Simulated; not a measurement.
Problem. TaS$_{2}$ (CdI2 type, space group No. 164) is relaxed with the unnamed program at the r²SCAN+D4 level (PAW). What lattice parameters of the conventional cell result?

Solution. a = 3.371 Å, c = 6.014 Å.

Problem. Give the free coordinates with the occupied sites.

Solution. In one choice of origin and axes:

| atom | site | symmetry | x | y | z |
|---|---|---|---|---|---|
| Ta | 1a | -3m. | 0.0000 | 0.0000 | 0.0000 |
| S | 2d | 3m. | 0.3333 | 0.6667 | 0.2522 |

Problem. Is it a metal or does it have a gap at this level?

Solution. No gap at this level.

Space group P-3m1 (CdI2 type). This is a known high-temperature phase of the composition, computed here at zero pressure and temperature. The r²SCAN+D4 relaxation kept the symmetry of its start; whether a distortion lowers the energy is not shown. The run is not spin-polarised. With an odd number of electrons in the cell and no spin polarisation, the count alone makes it a metal. Spin–orbit coupling is left out wherever it is not named.

Potentials: the earlier of the program's two PAW sets. The files were generated under PBE; for other functionals the program regenerates the frozen cores, and for LDA and PBEsol the local potential too.
